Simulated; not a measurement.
Ta2BN:
```
Ta2BN
1.0
    1.58517     0.91520     5.22990
   -1.58517     0.91520     5.22990
    0.00000    -1.83039     5.22990
Ta N B
2 1 1
Direct
  0.74642   0.74642   0.74642
  0.25358   0.25358   0.25358
  0.50000   0.50000   0.50000
  0.00000   0.00000   0.00000
```

Relaxed with r²SCAN. Special points in fractions of this cell's reciprocal vectors: Γ (0.000, 0.000, 0.000); T (0.500, 0.500, 0.500); H2 (0.813, 0.187, 0.500); H0 (0.500, -0.187, 0.187); L (0.500, 0.000, 0.000); S0 (0.344, -0.344, 0.000); S2 (0.656, 0.000, 0.344); F (0.500, 0.000, 0.500).

Question: List the band energies nearest the Fermi level at these points for r²SCAN (plane waves, PAW).

Answer: In eV from the Fermi level; about four levels below and three above (degenerate sets whole), none deeper than 8.9 eV; points with the same levels are listed once.

```
k                           below                above
--  -----------------------------  -------------------
Γ         -1.07 -1.07 -0.66 -0.66  0.88 0.88 3.08 3.08
T   -5.17 -5.17 -5.00 -3.11 -3.11       0.18 0.18 0.41
H2        -5.94 -4.64 -4.60 -3.41       0.23 0.97 2.69
L         -5.39 -4.05 -2.90 -1.48       0.73 3.45 3.63
S0        -5.96 -4.72 -4.53 -3.44       0.27 1.62 1.87
F         -4.30 -4.11 -2.07 -1.55       2.79 3.03 3.06
```

Space group R-3m. The start of the workflow was typed in or built on a structure type; neither database checked (COD, Materials Project) lists it. Its standing as an ambient phase is unchecked. The r²SCAN relaxation kept the symmetry of its start; its stability against distortions is not shown here. No spin polarisation was allowed. Scalar-relativistic: spin–orbit coupling is off unless named, which matters more the heavier the elements.

Potentials: the earlier of the program's two PAW sets. The files were generated under PBE; for other functionals the program regenerates the frozen cores, and for LDA and PBEsol the local potential too.
